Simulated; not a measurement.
Ge (space group I4_1/amd)

```
Ge
1.0
   -5.07762     5.07762     2.77878
    0.00000     0.00000     2.77878
    2.53881     2.53881    -1.38939
Ge
4
Direct
  0.75000   0.75000   0.50000
  0.25000   0.75000   0.50000
  0.00000   0.50000   0.00000
  0.50000   0.50000   0.00000
```

A phonon eigenvector at X = (0.5, 0.5, 0.0) is frozen into this cell: atom i moves by Q times the vector below, so Q is the largest atomic displacement, in Å. The cell is held. It is one choice among 2 degenerate patterns. (q is in reciprocal vectors of the primitive cell; the cell shown is doubled to hold the pattern.)

```
atom       x       y      z
----  ------  ------  -----
Ge3   -0.707   0.707  0.000
Ge4    0.707  -0.707  0.000
```

Atoms not listed stay in place.

All values below come from LDA (plane waves to 420 eV, PAW, scalar-relativistic). k mesh 19×19×19 (Γ-centred), Fermi-Dirac smearing 0.05 eV. The energy includes the smearing's −TS. With partly filled bands, energies and forces of such displacements shift with the k mesh and the smearing. Ge was relaxed with its symmetry unable to fall. This structure of Ge comes from the Materials Project and wasn't matched to a measured cell, so whether it has been observed is unchecked; the measured ambient cells at hand have space group No. 227. The zero of ΔE is the undisplaced structure. The last digit holds for this mesh only.

| Q (Å) | ΔE (meV/cell) |
|---|---|
| -0.180 | 214.2 |
| -0.150 | 147.9 |
| -0.120 | 94.3 |
| -0.090 | 53.0 |
| -0.060 | withheld |
| -0.030 | 5.9 |
| 0.000 | 0.0 |
| 0.030 | 5.9 |
| 0.060 | withheld |
| 0.090 | 53.0 |
| 0.120 | 94.3 |
| 0.150 | 147.9 |
| 0.180 | 214.2 |

Fit an even polynomial form (powers 2, 4) to the given rows and predict ΔE at Q = -0.060.

Least squares on the 11 given rows: ΔE = (6502)·Q² + (3329)·Q⁴, in meV/cell with Q in Å; root-mean-square residual 0.07 meV/cell. At -0.060 the fit gives 23.5 meV/cell; the calculation gives 23.5 meV/cell, the same to the digits shown. The quadratic term alone would give 23.4 meV/cell.

(For displaced atoms, the force is minus the slope of the energy, and its curvature is a force constant, which sets phonon frequencies.)
